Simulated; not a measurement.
MgO:
Space group P6₃/mmc (No. 194); a = 3.487 Å, b = 3.487 Å, c = 4.189 Å, α = 90.00°, β = 90.00°, γ = 120.00°

```
atom  site  symmetry       x       y       z
----  ----  --------  ------  ------  ------
Mg      2c      -6m2  0.3333  0.6667  0.2500
O       2d      -6m2  0.6667  0.3333  0.2500
```

Relaxed at zero pressure with plane-wave PAW r²SCAN.

### Question
The volume is lowered by 6 % and shape and atoms relax at that volume. What pressure results, and how do the axes share the change?

### Answer
9.6 GPa; a -2.1 %, b -2.1 %, c -1.9 %; the energy rises by 19 meV/atom.

### Question
The gap sampled on the k-mesh is 4.09 eV before. And after?

### Answer
4.42 eV.

### Question
Give the new structure.

### Answer

Space group P6₃/mmc (No. 194); a = b = 3.413 Å, c = 4.111 Å, α = β = 90.00°, γ = 120.00°

| atom | site | symmetry | x | y | z |
|---|---|---|---|---|---|
| Mg | 2c | -6m2 | 0.3333 | 0.6667 | 0.2500 |
| O | 2d | -6m2 | 0.6667 | 0.3333 | 0.2500 |

The phase is kept; no other phase was compared at this pressure.

Space group P6_3/mmc. The first step of the workflow began from a Materials Project structure, measured or hypothetical; the Crystallography Open Database copy checked does not list it. It is not the phase usual at ambient conditions (space group No. 225). Symmetry was held in the r²SCAN relaxation; its stability against distortions is not shown here.

Potentials: the earlier of the program's two PAW sets. The files were generated under PBE; for other functionals the program regenerates the frozen cores, and for LDA and PBEsol the local potential too.
